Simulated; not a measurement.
# Is this HfCrN stable against decomposition?

Theory: DFT PBE, scalar-relativistic, plane waves, PAW. Settings: cutoff 420 eV, Γ-centred meshes spaced at most about 0.3 Å⁻¹, and about 0.25 Å⁻¹ or finer for metals (2π included), Gaussian smearing. Spin is collinear in cells that carry moments; the others ran without spin or lost their moments.

The zero of energy is the elements' standard structures at the same level (N₂ as a molecule); no fitted shifts are applied.

These are static total energies at zero pressure. These runs have no spin–orbit coupling, which can matter for Hf. The magnetic state reached may not be the lowest.

The competitors are the elements and 11 reference phases of this chemical system (from databases or known types, among them Cr2N, Cr3N2, Cr3N4, CrN, CrN2, Hf2N, Hf3N2, Hf3N4), relaxed at the same level; other known phases may be missing.

The candidate was reached from: LiNiN type (P-6m2).

```
Hf Cr N
1.0
     3.69035    0.00000    0.00000
    -1.84517    3.19593    0.00000
     0.00000    0.00000    3.95921
Hf Cr N
1 1 1
Direct
  0.00000 0.00000 0.50000
  0.66667 0.33333 0.00000
  0.66667 0.33333 0.50000
```

The lowest competing mixture at this composition:

```json
{"phase": "Cr", "space group": "-", "source": "element", "share of atoms": "0.3333", "ΔE_f (eV/atom)": "-0.0003"}
{"phase": "HfN", "space group": "Fm-3m (No. 225)", "source": "textbook type", "share of atoms": "0.6667", "ΔE_f (eV/atom)": "-1.657"}
```

The lowest database cell of Cr (-0.0003) lies slightly below the reference, hence the non-zero entry.

Task: What are the hull's energy here, the candidate's formation energy and its margin?

Result: The hull lies at -1.105 eV/atom, the weighted sum of the last column. The candidate has -0.441 eV/atom, which is 0.66 eV/atom above it. The candidate matches no cell in the subsets of the Crystallography Open Database and the Materials Project at hand. A phase this far over the hull is unlikely to be made. It carries parallel moments up to 2.2 μB.
